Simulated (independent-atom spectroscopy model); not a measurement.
Li₈FeO₄F₂: ion backscattering

Material: Li₈FeO₄F₂, density 2.43 g/cm³ (from a DFT-relaxed cell). Calculated for a thin film: kinematic factor at the mean atomic weight, Rutherford cross section in the laboratory frame with L'Ecuyer screening, area = atoms × cross section. Energy loss, isotope splitting and nuclear resonances are left out, resolution is ideal, and atoms about as light as the ion give no peak.

Conditions: 1.5 MeV ⁴He ions, scattering angle 165°.

| energy (keV) | assignment | relative intensity | kinematic factor | cross section (b/sr) |
| --- | --- | --- | --- | --- |
| 112 | Li | 4.9 | 0.0750 | 0.00977 |
| 549 | O | 33.9 | 0.3659 | 0.134 |
| 647 | F | 22.3 | 0.4312 | 0.177 |
| 1131 | Fe | 100.0 | 0.7540 | 1.59 |
